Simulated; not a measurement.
AgI (zinc blende, F-43m) at seven volumes, the unnamed program at the LDA level (PAW), scaled uniformly. One row is withheld.

```tsv
V (Å³/atom)	P (GPa)	gap on the k-mesh (eV)
29.098	5.01	1.07
30.058	3.02	1.07
31.017	1.37	1.06
31.976	0.00	1.06
32.936	?	?
33.895	-2.07	1.05
34.854	-2.84	1.06
```

Question: Fit the shown pressures and predict the withheld one.

Answer: P = (3/2)B₀(x^(7/2) − x^(5/2))[1 + (3/4)(B′ − 4)(x − 1)] with x = (V₀/V)^(2/3). Least squares on the six rows gives V₀ = 31.978 Å³/atom, B₀ = 41.4 GPa, B′ = 5.27. At V = 32.936, x = 0.9805 and P = -1.13 GPa. The run itself gave -1.13 GPa.

Question: Do the same for the gap.

Answer: A parabola in y = ln(V/V₀) gives E_g = 1.06 + (-0.1)y + (1)y² eV; at y = 0.0295 that is 1.06 eV. The run gave 1.06 eV.

Symmetry was held in the LDA relaxation; phonons on a q-mesh show no instability. No spin polarisation was allowed. Scalar-relativistic: spin–orbit coupling is off unless named, which matters more the heavier the elements.

Potentials: the later of the program's two PAW sets.
